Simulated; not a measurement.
The cell is COD entry 1533014, as deposited and not checked against the literature; nothing was relaxed. Its inner coordinates are ideal values, not refined ones.

An input for Ge2W: DFT, PBE, PAW with the program's default frozen-core files, scalar-relativistic.

Command: `dft run input.yaml --threads 1 --pin off --max-ram 3072MiB --backend cpu --events-out ev --progress --plain --runs-dir out` The run took 59 s on 1 thread of Arm Neoverse V1, with other jobs on the host, peak memory 0.56 GiB.

```yaml
crystal:
  lattice:
    - [-1.66, 1.66, 4.096]
    - [1.66, -1.66, 4.096]
    - [1.66, 1.66, -4.096]
  atoms:
    - { symbol: Ge, position: [0.3333, 0.3333, 0.0] }
    - { symbol: Ge, position: [0.6667, 0.6667, 0.0] }
    - { symbol: W, position: [0.0, 0.0, 0.0] }
kpoints:
  mp_grid: { grid: [15, 15, 15] }
  band_path:
    path:
      - [0.0, 0.0, 0.0]
      - [0.0, 0.0, 0.5]
      - [0.25, 0.25, 0.25]
      - [0.0, 0.5, 0.0]
      - [0.0, 0.0, 0.0]
      - [0.5, 0.5, -0.5]
      - [0.2910616398, 0.7089383602, -0.2910616398]
      - [-0.2910616398, 0.2910616398, 0.2910616398]
      - [0.0, 0.0, 0.0]
    npoints: 14
scf:
  occupations: { method: fermi_dirac, width: 0.05 }
hamiltonian:
  xc: pbe
  pseudopotentials: { kind: paw }
output:
  forces: true
  stress: true
  eigenvalues: true
  efg: { contact_densities: true }
  populations: true
  bader: true
  dos: { projected: true, de: 0.2, e_range: [-14, 8] }
  write_density: true
  write_potential: true
  elf: true
  volumetric_format: npy
```

Set-up and iterations as logged by the program (the results part is left out, to be predicted):

```
Engine: dft
Pseudopotentials: kind: paw
Pseudopotential: Ge, paw, valence charge 14, recommended cutoff 420 eV (normal)
Pseudopotential: W, paw, valence charge 14, recommended cutoff 420 eV (normal)
Functional definition: PBE
  parameter kappa = 0.804
  parameter beta = 0.06672455060314922
  exchange = pbe_x(kappa = kappa, mu = beta*pi^2/3)
  correlation = pbe_c(beta = beta)
Crystal: 3 atoms, lattice volume = 45.148 Å³
Basis set: ecut = 420 eV, 897 PW (Γ), exchange–correlation on 64×64×64 points (8 copies of the dense FFT grid, shifted against one another)
Bands: 26, of which v1, the nominal top of the filled ones, is band 21 counted from 1 (20 counted from 0)
Symmetry: 16 space group operations
Space group: I4/mmm (ITA 139), of the structure as read, at distance tolerance 3.6e-5 Å
k-points: 288 of 3375
Non-local potential: Ge, projectors of the file, l = 0: 2, l = 1: 2, l = 2: 3, l = 3: 1
Non-local potential: W, projectors of the file, l = 0: 3, l = 1: 2, l = 2: 2, l = 3: 1
PAW form: soft (Blöchl's): semilocal exchange-correlation on the pseudo side does not see the compensation charge
PAW one-centre angular grid: Ge, 590 points (default); XC on 64 Gauss nodes
PAW one-centre angular grid: W, 590 points (default); XC on 64 Gauss nodes
Initial density: superposition of atomic densities (neutral atoms: chi_scale 0, normalization atom), corrected by the library's trained network
Initial wavefunctions: pseudopotential atomic-orbital guess
Functional: x = pbe(κ = 0.804, μ = 0.2195149727645171), c = pbe(β = 0.06672455060314922)
SCF iter   1: F=—  HF=-18974.536597 eV  |F-HF|=—  |Δ(HF+E_count)|=         —  Δρ=2.90e-3  dr2=2.53e-3  ethr=1.77e-3  ⟨swp⟩=5.8  Hψ=33612  notcnv=0
SCF iter   2: F=—  HF=-18974.537079 eV  |F-HF|=—  |Δ(HF+E_count)|=   4.82e-4  Δρ=1.58e-3  dr2=5.02e-4  ethr=6.03e-6  ⟨swp⟩=1.2  Hψ=10153  notcnv=0
SCF iter   3: F=—  HF=-18974.537313 eV  |F-HF|=—  |Δ(HF+E_count)|=   2.34e-4  Δρ=4.20e-4  dr2=5.65e-5  ethr=1.19e-6  ⟨swp⟩=2.4  Hψ=12361  notcnv=0
SCF iter   4: F=—  HF=-18974.537323 eV  |F-HF|=—  |Δ(HF+E_count)|=   1.05e-5  Δρ=1.03e-4  dr2=4.28e-6  ethr=1.35e-7  ⟨swp⟩=2.0  Hψ=12062  notcnv=0
SCF iter   5: F=—  HF=-18974.537321 eV  |F-HF|=—  |Δ(HF+E_count)|=   2.70e-6  Δρ=5.07e-5  dr2=6.54e-7  ethr=1.02e-8  ⟨swp⟩=2.0  Hψ=11698  notcnv=0
SCF iter   6: F=-18974.537321 eV  HF=-18974.537321 eV  |F-HF|=1.04e-9  |Δ(HF+E_count)|=   1.93e-7  Δρ=7.70e-6  dr2=1.96e-8  ethr=2.38e-10  ⟨swp⟩=9.9  Hψ=50745  notcnv=0
```

Task: What pressure will this run report?

Result: 4.23 GPa (positive in compression).

Task: How large will the largest force be?

Result: 0.578 eV/Å.

Task: Is there a band gap?

Result: none: bands cross the Fermi level, a metal.
